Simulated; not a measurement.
SiNF:
```xyz
6
Lattice="2.8823 0.0000 0.0000 0.0000 4.7870 0.0000 0.0000 0.0000 4.8107" Properties=species:S:1:pos:R:3 pbc="T T T"
Si     0.0000     1.8550     4.7692
N      1.4411     2.3098     3.9640
F      0.0000     0.2738     0.0865
Si     1.4411     2.9321     2.3638
N      0.0000     2.4772     1.5586
F      1.4411     4.5132     2.4918
```

Relaxed with LDA. Special points in fractions of this cell's reciprocal vectors: Γ (0.000, 0.000, 0.000); X (0.500, 0.000, 0.000); S (0.500, 0.500, 0.000); Y (0.000, 0.500, 0.000); Z (0.000, 0.000, 0.500); U (0.500, 0.000, 0.500); R (0.500, 0.500, 0.500); T (0.000, 0.500, 0.500).

List the band energies nearest the valence-band maximum at these points for LDA in a plane-wave PAW code.

In eV from the valence-band maximum; about four levels below and three above (degenerate sets whole), none deeper than 8.9 eV; points with the same levels are listed once.

```
k                    below                above
-  -----------------------  -------------------
Γ  -2.37 -2.21 -2.03 -0.24       5.17 5.27 6.87
X  -3.52 -3.52 -1.05 -1.05  6.87 6.87 9.12 9.12
S  -3.69 -3.69 -0.86 -0.86  6.84 6.84 8.75 8.75
Y   -2.79 -2.72 -2.25 0.00       5.14 6.18 6.61
Z  -2.63 -2.63 -1.59 -1.59  6.16 6.16 8.10 8.10
U  -2.74 -2.74 -0.71 -0.71  5.86 5.86 7.14 7.14
R  -3.17 -3.17 -0.71 -0.71  5.75 5.75 6.69 6.69
T  -2.75 -2.75 -1.71 -1.71  6.15 6.15 8.23 8.23
```

Space group Pmn2_1. The start of the workflow was typed in or built on a structure type; neither database checked (COD, Materials Project) lists it. Its standing as an ambient phase is unchecked. The LDA relaxation kept the symmetry of its start; its stability against distortions is not shown here. The volume moved by -42 % from the start of the relaxation. A crystal of weakly bound layers computed without a dispersion correction: the cell and the soft elastic constants depend strongly on that.

Potentials: the earlier of the program's two PAW sets. The files were generated under PBE; for other functionals the program regenerates the frozen cores, and for LDA and PBEsol the local potential too.
